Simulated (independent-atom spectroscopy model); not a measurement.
**Neutron scattering length density of Lu₃Mg₂CrS₈**

Material: Lu₃Mg₂CrS₈, density 4.648 g/cm³ (from a DFT-relaxed cell). Calculated from tabulated bound coherent scattering lengths (real part) and cross sections, with absorption scaled as 1/v; nuclear scattering only. The compound holds a resonant absorber, so the scattering length and the 1/v rule are uncertain.

Wavelength 4 Å.

| Property | Result |
| --- | --- |
| Scattering length density | 1.87 × 10⁻⁶ Å⁻² |
| Critical q | 0.00968 Å⁻¹ |
| Absorption coefficient | 1.62 cm⁻¹ |
| Incoherent coefficient | 0.0132 cm⁻¹ |
| N × coherent cross section (no crystal structure) | 0.116 cm⁻¹ |
| 1/e length, absorption and incoherent | 6.13 mm |
| X-ray scattering length density at Cu Kα (rₑNΣf₁, Henke) | 33.2 × 10⁻⁶ Å⁻² |
